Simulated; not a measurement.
Consider the following.

ZrMo₂:
```yaml
crystal:
  lattice:
    - [0.00000, 3.80554, 3.80554]
    - [3.80554, 0.00000, 3.80554]
    - [3.80554, 3.80554, 0.00000]
  atoms:
    - { symbol: Zr, position: [0.75000, 0.75000, 0.75000] }
    - { symbol: Zr, position: [0.50000, 0.50000, 0.50000] }
    - { symbol: Mo, position: [0.12500, 0.62500, 0.12500] }
    - { symbol: Mo, position: [0.12500, 0.12500, 0.12500] }
    - { symbol: Mo, position: [0.62500, 0.12500, 0.12500] }
    - { symbol: Mo, position: [0.12500, 0.12500, 0.62500] }
```

This is the PBE-relaxed structure.

Question: All from plane-wave PAW PBE, unless another level is named. Give the formation energy from the elements (no fitted shifts).

Answer: -0.14 eV/atom.

Question: Predict the density of states at the Fermi level.

Answer: 0.55 states/eV per atom (mean over ±0.08 eV).

Question: And the gap with spin–orbit coupling?

Answer: none (metallic).

Space group Fd-3m (cubic Laves (MgCu2 type)). The first step of the workflow began from a Materials Project structure, measured or hypothetical; the Crystallography Open Database files this formula in space group No. 227, but the cells were not matched. Its standing as an ambient phase is unchecked. Symmetry was held in the PBE relaxation; of distortions, only those at the zone centre were tested. The run is not spin-polarised. The references are the lowest solids computed at this level, not always the standard phases. Spin–orbit coupling is left out wherever it is not named.

Potentials: the later of the program's two PAW sets.
